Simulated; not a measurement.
GaSb (zinc blende), relaxed and computed with several functionals (plane waves, PAW).

```
functional  a (Å)  gap (eV)  ΔH_f (eV/atom)  B₀ by P(V) fit (GPa)  K_Hill (GPa)  G_Hill (GPa)  Θ_D (K)
----------  -----  --------  --------------  --------------------  ------------  ------------  -------
PBEsol        [?]       [?]             [?]                   [?]           [?]           [?]      [?]
PBE         6.214      none           -0.17                  44.6          44.6          28.9      248
r²SCAN      6.131      0.42           -0.23                  52.9          53.6          34.8      270
```

Q: Complete the blanks.

A: 
- PBEsol, a (Å): 6.111
- PBEsol, gap (eV): none
- PBEsol, ΔH_f (eV/atom): -0.12
- PBEsol, B₀ by P(V) fit (GPa): 51.6
- PBEsol, K_Hill (GPa): 51.6
- PBEsol, G_Hill (GPa): 31.0
- PBEsol, Θ_D (K): 255

All cells were relaxed under the symmetry of their starts (and spin orders); stability against distortions was not tested throughout. Spin–orbit coupling is left out wherever it is not named.

Potentials: the later of the program's two PAW sets.

The program is a plane-wave DFT code.

Formation energies count from the lowest solids of the elements computed at the same level, not from gases.
